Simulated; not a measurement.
NaFeO2:
```xyz
16
Lattice="5.4151 0.0000 0.0000 0.0000 5.6932 0.0000 0.0000 0.0000 7.1316" Properties=species:S:1:pos:R:3 pbc="T T T"
Na     2.8692     0.9997     0.9062
Na     2.5459     3.8463     6.2255
Na     0.1616     1.8470     2.6596
Na     5.2535     4.6936     4.4720
Fe     0.3155     1.8080     6.2559
Fe     5.0996     4.6546     0.8757
Fe     3.0230     1.0387     4.4415
Fe     2.3921     3.8853     2.6901
O      4.8087     1.2932     4.7624
O      0.6064     4.1398     2.3692
O      3.3140     4.4001     1.1966
O      2.1011     1.5535     5.9350
O      2.8692     4.8553     4.2238
O      2.5459     2.0087     2.9079
O      0.1617     3.6845     6.4737
O      5.2535     0.8380     0.6580
```
The run started spin-polarised and ended antiferromagnetic, with the first two Fe opposite to the last two: each Fe is parallel to two of its four O-bridged Fe neighbours and antiparallel to the other two.

Relaxed with PBEsol. Special points in fractions of this cell's reciprocal vectors: Γ (0.000, 0.000, 0.000); Z (0.000, 0.500, 0.000); D (0.000, 0.500, 0.500); B (0.000, 0.000, 0.500); A (-0.500, 0.000, 0.500); E (-0.500, 0.500, 0.500); C2 (-0.500, 0.500, 0.000); Y2 (-0.500, 0.000, 0.000).

Task: List the band energies nearest the valence-band maximum at these points for PBEsol in a plane-wave PAW code.

Result: In eV from the valence-band maximum; about four levels below and three above (degenerate sets whole), none deeper than 8.9 eV; points with the same levels are listed once.

```json
[
 {"k": "Γ ↑", "below": "-1.04 -0.68 -0.08 -0.01", "above": "0.83 0.96 0.99"},
 {"k": "Z ↑", "below": "-0.81 -0.81 -0.57 -0.57", "above": "1.13 1.13 1.32 1.32"},
 {"k": "D ↑", "below": "-0.79 -0.79 -0.54 -0.54", "above": "1.14 1.14 1.31 1.31"},
 {"k": "B ↑", "below": "-1.10 -0.71 -0.24 -0.06", "above": "0.83 0.99 1.01"},
 {"k": "A ↑", "below": "-0.84 -0.27 -0.17 0.00", "above": "0.86 0.98 1.02"},
 {"k": "E ↑", "below": "-0.55 -0.55 -0.41 -0.41", "above": "1.14 1.14 1.21 1.21"},
 {"k": "C2 ↑", "below": "-0.51 -0.51 -0.40 -0.40", "above": "1.11 1.11 1.25 1.25"},
 {"k": "Y2 ↑", "below": "-0.79 -0.32 -0.13 -0.12", "above": "0.91 0.95 1.08"}
]
```

Space group P2_12_12_1. The workflow started from a Materials Project entry (that database holds measured and hypothetical structures alike); the Crystallography Open Database copy checked does not list it. COD files the formula under space group No. 33, so this cell is another polymorph or a model. Whether it is the stable phase at ambient conditions was not checked. Symmetry was held in the PBEsol relaxation, as lowered by the spin order; its stability against distortions is not shown here. Spin order of the final state: antiferromagnetic, chosen from 3 collinear starts compared on coarse meshes (ties went to the first, and starts can fall back to one state), not a proven ground state. The G-type order, with all four neighbours antiparallel, was not among the starts; Fe³⁺–O–Fe³⁺ superexchange favours it, so it probably lies lower and would give other levels. The program gave a warning on the electronic state, which may not be the lowest. No Hubbard U is applied. Point labels and valley counts follow the cell and symmetry of the run, lower than the named group.

Potentials: the later of the program's two PAW sets.
